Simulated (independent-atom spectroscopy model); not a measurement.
Model calculation of the specular X-ray reflectivity by Parratt recursion with Névot-Croce roughness and Henke factors; no beam divergence or background; θ is the grazing angle of incidence, not 2θ. Photon energy 17479.3 eV (λ = 0.7093 Å).

Q: A film of Si lies on GaN (density 6.15 g/cm³, roughness 0.8 nm). What thickness, density and surface roughness give this curve?

```
θ (°)  log₁₀ R
 0.06     0.00
 0.07     0.00
 0.08    -0.01
 0.09    -0.01
  0.1    -0.05
 0.11    -0.07
 0.12    -0.05
 0.13    -0.12
 0.14    -0.10
 0.15    -0.12
 0.16    -0.50
 0.17    -0.95
 0.18    -0.97
 0.19    -1.16
  0.2    -1.64
 0.21    -2.13
 0.22    -1.78
 0.23    -1.67
 0.24    -1.88
 0.25    -2.48
 0.26    -2.78
 0.27    -2.26
 0.28    -2.15
 0.29    -2.37
  0.3    -3.04
 0.31    -3.30
 0.32    -2.67
 0.33    -2.53
 0.34    -2.74
 0.35    -3.41
 0.36    -3.84
 0.37    -3.05
 0.38    -2.87
 0.39    -3.03
  0.4    -3.66
 0.41    -4.51
 0.42    -3.41
 0.43    -3.17
 0.44    -3.28
 0.45    -3.82
 0.46    -5.64
 0.47    -3.78
 0.48    -3.46
 0.49    -3.51
  0.5    -3.95
 0.51    -5.95
 0.52    -4.17
 0.53    -3.74
 0.54    -3.73
 0.55    -4.07
 0.56    -5.17
 0.57    -4.55
 0.58    -4.02
 0.59    -3.94
  0.6    -4.19
 0.61    -4.93
 0.62    -4.91
 0.63    -4.29
 0.64    -4.15
 0.65    -4.31
```

A: The curve was made with thickness 38.5 nm, density 2 g/cm³ and roughness 0.13 nm. In a fit the fringe spacing fixes the thickness, the fringe contrast the density (the film is lighter than the substrate, whose critical angle can dominate), and the decay at high angle the roughness. Three successive clear minima on this grid, from 0.51° to 0.61°, give λ/(2Δsin θ) ≈ 41 nm without a refraction correction.
